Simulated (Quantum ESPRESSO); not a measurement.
```
K2F6Ge
1.0
    5.60579     0.00000     0.00000
   -2.80290     4.85476     0.00000
    0.00000     0.00000     4.60766
K Ge F
2 1 6
Direct
  0.33333   0.66667   0.70980
  0.66667   0.33333   0.29020
  0.00000   0.00000   0.00000
  0.84538   0.15462   0.78006
  0.15462   0.84538   0.21994
  0.84538   0.69076   0.78006
  0.15462   0.30924   0.21994
  0.30924   0.15462   0.78006
  0.69076   0.84538   0.21994
```
The cell was made here from a computed Materials Project entry: K1 and its equivalents moved by 0.04 Å along (0.00, 0.00, 1.00), space group kept. The parent is K2GeF6 in P-3m1; whether this form has been observed was not checked. Stability against distortions was not tested.

A lattice sum over point charges, one formal value an element (K +1, Ge +4, F -1), with no Sternheimer factor, costs far less than a self-consistent run. Taken along the main axis of each site's self-consistent tensor, it gives:

```csv
site,"V along that axis, point charges (a.u.)"
"K (atoms 1, 2)",-0.007
Ge (atom 3),0.002
"F (atoms 4, 5, 6, 7, 8, 9)",0.169
```

Q: How do the values of PBE PAW (JTH datasets; density from pw.x of a modified build of Quantum ESPRESSO, gradients reconstructed from it by a script) compare?

A: 
```tsv
site	Vzz, PAW (a.u.)	PAW over point charges
K	0.041	-6.1
Ge	0.110	–
F	1.409	8.3
```
Along that axis the sign differs on K.  Cores are frozen. Against all-electron runs on small test molecules, this scheme's |Vzz| missed by +10 % on K, −6 to +4 % (−29 % in KF) on F. Ge had no test against all-electron runs.
